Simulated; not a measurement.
Crystals of one structure type (wurtzite) and one family of elements, relaxed and computed with PBEsol in a plane-wave PAW code.

| crystal | V (Å³/atom) | B₀ by P(V) fit (GPa) |
|---|---|---|
| BN | 5.88 | 385 |
| GaN | 11.37 | 188 |
| BP | 11.54 | 170 |
| BAs | 13.53 | 141 |
| GaAs | 22.64 | ? |
| AlAs | 22.84 | 72.0 |
| InP | 25.37 | 66.5 |

Problem. Fit a straight line to ln B₀ against ln V and predict the withheld value.

Solution. Least squares on the 6 shown rows: ln B₀ = -1.23 × ln V + (8.159), with a scatter of 3 %. For GaAs this gives 75.3. The run itself gave 68.7, outside the scatter: the line misses something about this case.

Not the usual ambient phase: BN, wurtzite; BP, wurtzite; BAs, wurtzite; GaAs, wurtzite; AlAs, wurtzite; InP, wurtzite. All cells were relaxed under the symmetry of their starts (and spin orders); stability against distortions was not tested throughout. Spin–orbit coupling is left out wherever it is not named.

Potentials: the later of the program's two PAW sets.
